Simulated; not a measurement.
TaSe₂:
```cif
data_Se2Ta
_chemical_formula_sum 'Ta1 Se2'
_space_group_name_H-M_alt 'P-3m1'
_space_group_IT_number 164
_space_group_name_Hall '-P 3 2"'
_cell_length_a 3.40308
_cell_length_b 3.40308
_cell_length_c 6.10005
_cell_angle_alpha 90.000
_cell_angle_beta 90.000
_cell_angle_gamma 120.000
loop_
_atom_site_label
_atom_site_type_symbol
_atom_site_symmetry_multiplicity
_atom_site_Wyckoff_symbol
_atom_site_fract_x
_atom_site_fract_y
_atom_site_fract_z
_atom_site_occupancy
Ta1 Ta 1 a 0.00000 0.00000 0.00000 1
Se1 Se 2 d 0.33333 0.66667 0.27092 1
```

Relaxed at zero pressure with DFT-LDA with PAW potentials.

Task: The volume is lowered by 3 % and shape and atoms relax at that volume. What pressure results, and how do the axes share the change?

Result: 1.6 GPa; a -0.6 %, b -0.6 %, c -1.9 %; the energy rises by 3 meV/atom.

Task: Give the new structure.

Result: 
Space group P-3m1 (No. 164); a = 3.3840 Å, b = 3.3840 Å, c = 5.9840 Å, α = 90.00°, β = 90.00°, γ = 120.00°

| atom | site | symmetry | x | y | z |
|---|---|---|---|---|---|
| Ta | 1a | -3m. | 0.0000 | 0.0000 | 0.0000 |
| Se | 2d | 3m. | 0.3333 | 0.6667 | 0.2767 |

The phase is kept; no other phase was compared at this pressure.

The workflow started from a Materials Project entry (that database holds measured and hypothetical structures alike); the Crystallography Open Database copy checked does not list it. COD files the formula under space group No. 2, 42, 166, 186, 194, so this cell is another polymorph or a model. Whether it is the stable phase at ambient conditions was not checked. The cell was relaxed with LDA under the symmetry of its start; of distortions, only those at the zone centre were tested. No spin polarisation was allowed. A crystal of weakly bound layers computed without a dispersion correction: the cell and the soft elastic constants depend strongly on that. Scalar-relativistic: spin–orbit coupling is off unless named, which matters more the heavier the elements.

Potentials: the later of the program's two PAW sets.
